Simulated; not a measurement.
Polymorphs of BeS, each relaxed with r²SCAN+D4 (plane waves, PAW):

A: Pnma
a = 5.921 Å, b = 3.485 Å, c = 5.969 Å, α = 90.00°, β = 90.00°, γ = 90.00°

```tsv
atom	site	symmetry	x	y	z
Be	4c	.m.	0.1452	0.2500	0.9052
S	4c	.m.	0.2174	0.7500	0.0850
```

B: P6_422
a = 3.4369 Å, b = 3.4369 Å, c = 7.8047 Å, α = 90.00°, β = 90.00°, γ = 120.00°

```json
[
 {"atom": "Be", "site": "3c", "symmetry": "222", "x": "0.5000", "y": "0.0000", "z": "0.0000"},
 {"atom": "S", "site": "3d", "symmetry": "222", "x": "0.5000", "y": "0.0000", "z": "0.5000"}
]
```

### Question
Put the candidates in order of energy per atom at 0 K, lowest first, for r²SCAN+D4.

### Answer
A (+0 meV/atom), B (+218 meV/atom)

### Question
Give each one's gap.

### Answer
A 4.22 eV; B 3.15 eV.

Typed or built starts, not in the databases checked: A; B. All cells were relaxed under the symmetry of their starts (and spin orders); stability against distortions was not tested throughout.

Energies hold the estimated change up to a 700 eV cutoff; steps of a few meV lie near the error of the meshes.

Potentials: the earlier of the program's two PAW sets.
